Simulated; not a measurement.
Input file for the program:

Input:
```yaml
crystal:
  lattice:
    - [0.0, 2.6256481079, 2.6256481079]
    - [2.6256481079, 0.0, 2.6256481079]
    - [2.6256481079, 2.6256481079, 0.0]
  atoms:
    - { symbol: La, position: [0.5, 0.5, 0.5] }
    - { symbol: N, position: [0.0, 0.0, 0.0] }
kpoints:
  mp_grid: { grid: [28, 28, 28] }
hamiltonian:
  xc: pbesol
  pseudopotentials: { kind: paw }
scf:
  occupations: { method: fermi_dirac, width: 0.1 }
elastic: { mode: relaxed_ion, stencil: two_point, amplitude: 0.005, f_tol: 0.0005 }
```

Output (shortened):

```
Pseudopotential: La, paw, valence charge 11
Pseudopotential: N, paw, valence charge 5
Functional definition: PBEsol
Crystal: 2 atoms, lattice volume = 36.203 Å³
Basis set: ecut = 420 eV, 725 PW (Γ), exchange–correlation on 50×50×50 points (8 copies of the dense FFT grid, shifted against one another)
Bands: 12, of which v1, the nominal top of the filled ones, is band 8 counted from 1 (7 counted from 0)
Symmetry: 48 space group operations
Space group: Fm-3m (ITA 225), of the structure as read, at distance tolerance 3.3e-5 Å
k-points: 624 of 21952
SCF iter   1: F=—  HF=-6542.499865 eV  |F-HF|=—  |Δ(HF+E_count)|=         —  Δρ=1.41e-2  dr2=9.22e-2  ethr=1.77e-3  ⟨swp⟩=3.3  Hψ=34134  notcnv=0
preconditioner: auto → none
SCF iter   2: F=—  HF=-6542.485998 eV  |F-HF|=—  |Δ(HF+E_count)|=   1.39e-2  Δρ=5.28e-3  dr2=1.47e-2  ethr=5.76e-4  ⟨swp⟩=1.0  Hψ=12484  notcnv=0
SCF iter   3: F=—  HF=-6542.483499 eV  |F-HF|=—  |Δ(HF+E_count)|=   2.50e-3  Δρ=5.09e-4  dr2=3.43e-5  ethr=9.18e-5  ⟨swp⟩=2.0  Hψ=9374  notcnv=0
SCF iter   4: F=—  HF=-6542.483485 eV  |F-HF|=—  |Δ(HF+E_count)|=   1.38e-5  Δρ=5.50e-5  dr2=8.25e-7  ethr=2.15e-7  ⟨swp⟩=2.2  Hψ=11664  notcnv=0
SCF iter   5: F=—  HF=-6542.483485 eV  |F-HF|=—  |Δ(HF+E_count)|=   1.92e-7  Δρ=1.68e-5  dr2=7.03e-8  ethr=5.16e-9  ⟨swp⟩=2.0  Hψ=12572  notcnv=0
SCF iter   6: F=—  HF=-6542.483485 eV  |F-HF|=—  |Δ(HF+E_count)|=   1.28e-8  Δρ=4.63e-6  dr2=2.84e-9  ethr=4.39e-10  ⟨swp⟩=2.0  Hψ=9446  notcnv=0
SCF iter   7: F=—  HF=-6542.483485 eV  |F-HF|=—  |Δ(HF+E_count)|=   2.11e-9  Δρ=1.76e-7  dr2=5.00e-12  ethr=1.77e-11  ⟨swp⟩=2.1  Hψ=10079  notcnv=0
SCF iter   8: F=-6542.483485 eV  HF=-6542.483485 eV  |F-HF|=3.64e-12  |Δ(HF+E_count)|=  8.19e-12  Δρ=1.63e-8  dr2=4.45e-14  ethr=1.00e-12  ⟨swp⟩=5.3  Hψ=29782  notcnv=0
SCF 1 converged in 8 iterations: F = -6542.483485 eV  dr2 = 4.45e-14
Crystal: 2 atoms, lattice volume = 36.022 Å³
Symmetry: 16 space group operations
k-points: 1639 of 21952
iter 1 solved again at ethr=1.12e-6 eV; its pass at ethr=3.10e-3 eV (dr2=1.80e-4 eV) is discarded
SCF iter   1: F=—  HF=-6542.483078 eV  |F-HF|=—  |Δ(HF+E_count)|=         —  Δρ=8.21e-4  dr2=2.04e-4  ethr=1.12e-6  ⟨swp⟩=2.0  Hψ=186169  notcnv=0
preconditioner: auto → none
SCF iter   2: F=—  HF=-6542.483029 eV  |F-HF|=—  |Δ(HF+E_count)|=   4.89e-5  Δρ=2.67e-4  dr2=1.55e-5  ethr=1.12e-6  ⟨swp⟩=2.0  Hψ=26007  notcnv=0
SCF iter   3: F=—  HF=-6542.483014 eV  |F-HF|=—  |Δ(HF+E_count)|=   1.53e-5  Δρ=9.49e-5  dr2=1.96e-6  ethr=9.70e-8  ⟨swp⟩=2.0  Hψ=23956  notcnv=0
SCF iter   4: F=—  HF=-6542.483014 eV  |F-HF|=—  |Δ(HF+E_count)|=   8.65e-8  Δρ=1.10e-5  dr2=1.70e-8  ethr=1.23e-8  ⟨swp⟩=2.5  Hψ=26363  notcnv=0
SCF iter   5: F=—  HF=-6542.483014 eV  |F-HF|=—  |Δ(HF+E_count)|=   2.14e-9  Δρ=1.59e-6  dr2=6.86e-10  ethr=1.06e-10  ⟨swp⟩=2.4  Hψ=31426  notcnv=0
SCF iter   6: F=—  HF=-6542.483014 eV  |F-HF|=—  |Δ(HF+E_count)|=  2.82e-11  Δρ=1.84e-7  dr2=1.03e-11  ethr=4.29e-12  ⟨swp⟩=2.4  Hψ=28775  notcnv=0
SCF iter   7: F=—  HF=-6542.483014 eV  |F-HF|=—  |Δ(HF+E_count)|=  6.37e-12  Δρ=5.04e-8  dr2=2.79e-13  ethr=6.45e-14 (applied; sched 1.00e-12)  ⟨swp⟩=2.1  Hψ=32523  notcnv=0
SCF iter   8: F=-6542.483014 eV  HF=-6542.483014 eV  |F-HF|=0.00e0  |Δ(HF+E_count)|=  4.55e-12  Δρ=1.97e-9  dr2=7.67e-16  ethr=1.00e-12  ⟨swp⟩=4.1  Hψ=63447  notcnv=0
SCF 2 converged in 8 iterations: F = -6542.483014 eV  dr2 = 7.67e-16
Crystal: 2 atoms, lattice volume = 36.384 Å³
iter 1 solved again at ethr=7.86e-10 eV; its pass at ethr=3.10e-3 eV (dr2=1.26e-7 eV) is discarded
SCF iter   1: F=—  HF=-6542.482744 eV  |F-HF|=—  |Δ(HF+E_count)|=         —  Δρ=2.75e-5  dr2=1.40e-7  ethr=7.86e-10  ⟨swp⟩=2.8  Hψ=184785  notcnv=0
preconditioner: auto → none
SCF iter   2: F=—  HF=-6542.482732 eV  |F-HF|=—  |Δ(HF+E_count)|=   1.22e-5  Δρ=9.79e-6  dr2=1.01e-8  ethr=7.86e-10  ⟨swp⟩=2.7  Hψ=31248  notcnv=0
SCF iter   3: F=—  HF=-6542.482732 eV  |F-HF|=—  |Δ(HF+E_count)|=  8.00e-11  Δρ=3.28e-6  dr2=1.59e-9  ethr=6.29e-11  ⟨swp⟩=2.5  Hψ=29286  notcnv=0
SCF iter   4: F=—  HF=-6542.482732 eV  |F-HF|=—  |Δ(HF+E_count)|=  1.40e-10  Δρ=6.51e-7  dr2=5.95e-11  ethr=9.95e-12  ⟨swp⟩=2.0  Hψ=24758  notcnv=0
SCF iter   5: F=—  HF=-6542.482732 eV  |F-HF|=—  |Δ(HF+E_count)|=  1.82e-11  Δρ=8.89e-8  dr2=1.55e-12  ethr=3.72e-13 (applied; sched 1.00e-12)  ⟨swp⟩=2.0  Hψ=26400  notcnv=0
SCF iter   6: F=-6542.482732 eV  HF=-6542.482732 eV  |F-HF|=9.09e-13  |Δ(HF+E_count)|=  1.82e-12  Δρ=1.13e-8  dr2=1.67e-14  ethr=1.00e-12  ⟨swp⟩=4.8  Hψ=67291  notcnv=0
SCF 3 converged in 6 iterations: F = -6542.482732 eV  dr2 = 1.67e-14
Crystal: 2 atoms, lattice volume = 36.202 Å³
Symmetry: 8 space group operations
k-points: 3060 of 21952
iter 1 solved again at ethr=6.69e-8 eV; its pass at ethr=3.10e-3 eV (dr2=1.07e-5 eV) is discarded
SCF iter   1: F=—  HF=-6542.483303 eV  |F-HF|=—  |Δ(HF+E_count)|=         —  Δρ=2.14e-4  dr2=9.96e-6  ethr=6.69e-8  ⟨swp⟩=2.0  Hψ=347544  notcnv=0
preconditioner: auto → none
SCF iter   2: F=—  HF=-6542.483291 eV  |F-HF|=—  |Δ(HF+E_count)|=   1.23e-5  Δρ=9.08e-5  dr2=1.50e-6  ethr=6.23e-8  ⟨swp⟩=2.0  Hψ=60080  notcnv=0
SCF iter   3: F=—  HF=-6542.483291 eV  |F-HF|=—  |Δ(HF+E_count)|=   6.33e-7  Δρ=1.60e-5  dr2=4.39e-8  ethr=9.40e-9  ⟨swp⟩=2.3  Hψ=60583  notcnv=0
SCF iter   4: F=—  HF=-6542.483291 eV  |F-HF|=—  |Δ(HF+E_count)|=   3.23e-8  Δρ=2.59e-6  dr2=2.98e-9  ethr=2.75e-10  ⟨swp⟩=2.6  Hψ=54827  notcnv=0
SCF iter   5: F=—  HF=-6542.483291 eV  |F-HF|=—  |Δ(HF+E_count)|=  4.77e-10  Δρ=4.12e-7  dr2=1.91e-11  ethr=1.86e-11  ⟨swp⟩=2.0  Hψ=46436  notcnv=0
SCF iter   6: F=—  HF=-6542.483291 eV  |F-HF|=—  |Δ(HF+E_count)|=  1.73e-11  Δρ=6.07e-8  dr2=4.08e-13  ethr=1.19e-13 (applied; sched 1.00e-12)  ⟨swp⟩=2.3  Hψ=60316  notcnv=0
SCF iter   7: F=-6542.483291 eV  HF=-6542.483291 eV  |F-HF|=3.64e-12  |Δ(HF+E_count)|=  9.09e-13  Δρ=3.38e-9  dr2=2.56e-15  ethr=1.00e-12  ⟨swp⟩=4.0  Hψ=122343  notcnv=0
SCF 4 converged in 7 iterations: F = -6542.483291 eV  dr2 = 2.56e-15
Crystal: 2 atoms, lattice volume = 36.202 Å³
iter 1 solved again at ethr=1.31e-10 eV; its pass at ethr=3.10e-3 eV (dr2=2.10e-8 eV) is discarded
SCF iter   1: F=—  HF=-6542.483303 eV  |F-HF|=—  |Δ(HF+E_count)|=         —  Δρ=6.25e-6  dr2=1.69e-8  ethr=1.31e-10  ⟨swp⟩=2.9  Hψ=349749  notcnv=0
preconditioner: auto → none
SCF iter   2: F=—  HF=-6542.483291 eV  |F-HF|=—  |Δ(HF+E_count)|=   1.16e-5  Δρ=1.90e-6  dr2=7.15e-10  ethr=1.06e-10  ⟨swp⟩=2.0  Hψ=46877  notcnv=0
SCF iter   3: F=—  HF=-6542.483291 eV  |F-HF|=—  |Δ(HF+E_count)|=  2.01e-10  Δρ=7.88e-7  dr2=1.26e-10  ethr=4.47e-12  ⟨swp⟩=2.0  Hψ=49038  notcnv=0
SCF iter   4: F=—  HF=-6542.483291 eV  |F-HF|=—  |Δ(HF+E_count)|=  9.37e-11  Δρ=1.29e-7  dr2=3.02e-12  ethr=7.86e-13 (applied; sched 1.00e-12)  ⟨swp⟩=2.5  Hψ=54614  notcnv=0
SCF iter   5: F=-6542.483291 eV  HF=-6542.483291 eV  |F-HF|=0.00e0  |Δ(HF+E_count)|=    0.00e0  Δρ=1.30e-8  dr2=2.27e-14  ethr=1.00e-12  ⟨swp⟩=3.7  Hψ=144401  notcnv=0
SCF 5 converged in 5 iterations: F = -6542.483291 eV  dr2 = 2.27e-14
SCF converged after 8 iterations
Free energy (F): -6542.483485 eV
Harris-Foulkes:  -6542.483485 eV  (|F-HF|=3.64e-12)
Internal energy: -6542.473669 eV  (E = F + TS)
E sigma→0 (E₀):  -6542.478577 eV
Entropy (-TS):   -0.009816 eV (-4.908 meV/atom)
Fermi energy:    12.028820 eV
--- Per-component energies (eV) ---
  E_band       = 9.295740
  E_kinetic    = 321.211257
  E_local      = -403.974601  (includes V_loc(G=0)·N_el)
  E_nonlocal   = 143.408930
  E_hartree    = 128.416592
  E_xc         = -198.572665
  E_vxc        = -224.126372  (∫ρ·V_xc dr)
  E_paw        = -5451.040326  (= ΣΔE_a)
  E_vpaw       = -84.056747  (= ΣTr[D̂ρ^β])
  E_aug_tail   = 0.000086  (compensation charges beyond the density's cutoff)
  E_ewald      = -1082.120551
  E_core_change = 0.197608  (= ΣΔE_core)
  E_smearing   = -0.009816  (= −TS)
  E_closure    = 0.000000  (closes the sum)
  Σ components = -6542.483485   (vs F -6542.483485, Δ=0.00e0)
  [band-id]    e_kinetic+e_local+e_nonlocal+2·e_hartree+e_vxc+e_vpaw+e_augmentation_tail = 9.295738   (vs E_band 9.295740, Δ=-2.56e-6)
--- Forces (eV/Å), atoms counted from 1 ---
  atom   1  La     0.00000000     0.00000000     0.00000000
  atom   2  N      0.00000000     0.00000000     0.00000000
  max |Σ_I F_I| component: 0.0 eV/Å
--- Stress (GPa, compression-positive) ---
       -0.133491       0.000000       0.000000
        0.000000      -0.133491       0.000000
        0.000000       0.000000      -0.133491
  P = ⅓ Tr σ = -0.1335 GPa (-1.335 kbar)
--- Band table (eV; the first three rows and the last of 624) ---
  k-point 0: bands = ["-19.1847", "-2.1532", "-2.1532", "-2.1532", "0.0234", "11.4242", "11.4242", "11.4242", "14.6812", "14.6812", "14.6812", "14.9661"]
  k-point 1: bands = ["-19.1816", "-2.2118", "-2.1551", "-2.1551", "0.0771", "11.3722", "11.3943", "11.3943", "14.5695", "14.6989", "14.6989", "15.0917"]
  k-point 2: bands = ["-19.1722", "-2.3706", "-2.1606", "-2.1606", "0.2212", "11.2248", "11.3085", "11.3085", "14.4069", "14.7504", "14.7504", "15.2949"]
  k-point 623: bands = ["-18.8376", "-3.2984", "-3.2984", "-3.2807", "0.8563", "9.9777", "11.5168", "11.5168", "14.4694", "14.4694", "15.7930", "15.7930"]
--- Elastic constants: 2 strain directions × 2 members + reference (group order 48) ---
  dense FFT box of the reference and of every strained cell: 25×25×25
  strains applied: 11, 23; error gains: componentwise 1.00 (the most a stress slope's error grows in a printed constant), spectral 1.73 (1 for all six strains …
  C = ∂σ_k/∂η_j (tension-positive GPa; Voigt order 11 22 33 23 13 12):
       217.639     84.109     84.109      0.000      0.000      0.000
        84.109    217.639     84.109      0.000      0.000      0.000
        84.109     84.109    217.639      0.000      0.000      0.000
         0.000      0.000      0.000     69.486      0.000      0.000
         0.000      0.000      0.000      0.000     69.486      0.000
         0.000      0.000      0.000      0.000      0.000     69.486
  reference stress σ⁰ (GPa):      0.133      0.133      0.133      0.000      0.000      0.000
  C* (energy form; C + prestress term) asymmetry max|C*_kj − C*_jk| = 4.263e-14 GPa — a small one proves nothing (zero by symmetry where the batch's group is …
  moduli (Voigt/Reuss/Hill, GPa): K = 128.62/128.62/128.62   G = 68.40/68.37/68.38   E = 174.27   ν = 0.274
  mechanically stable: yes (min eigenvalue of sym C = 69.49 GPa)
  where every solve meets its electron count the energy-path curvature estimates C_jj along a normal strain and C_jj − ¼(σ⁰_aa + σ⁰_bb) along a shear (ab), of …
  strain η (Voigt 11):  stress-route row diagonal C_11 = 217.64 GPa, energy-path curvature d²(F+E_count+ΔE)/dδ²/Ω₀ = 217.64 GPa
         δ    σ_11 (GPa)             F (eV)   n_scf  n_hpsi   n_pw
    -5.000e-3      -0.9773       -6542.4830139       8  450130    725   relax 0 steps, max|allowed force component| 0.0 eV/Å
     5.000e-3       1.1991       -6542.4827318       6  395382    725   relax 0 steps, max|allowed force component| 0.0 eV/Å
  strain η (Voigt 23):  stress-route row diagonal C_44 = 69.49 GPa, energy-path curvature d²(F+E_count+ΔE)/dδ²/Ω₀ = 69.43 GPa
         δ    σ_23 (GPa)             F (eV)   n_scf  n_hpsi   n_pw
    -5.000e-3      -0.3474       -6542.4832913       7  811085    725   relax 0 steps, max|allowed force component| 0.0 eV/Å
     5.000e-3       0.3474       -6542.4832913       5  703557    725   relax 0 steps, max|allowed force component| 0.0 eV/Å
```

Cost: about 6 core-minutes (a rough figure) on shared cores.

The start of the workflow was typed in or built on a structure type; the Crystallography Open Database files this formula in space group No. 225, but the cells were not matched. Whether it is the stable phase at ambient conditions was not checked. Symmetry was held in the PBEsol relaxation. At this level the phase is dynamically unstable (imaginary phonons). As this level gives no gap, shear constants depend on the k-mesh and smearing (Fermi–Dirac, 0.1 eV here). Spin–orbit coupling is left out wherever it is not named.

Potentials: the later of the program's two PAW sets.

The program is a plane-wave DFT code.
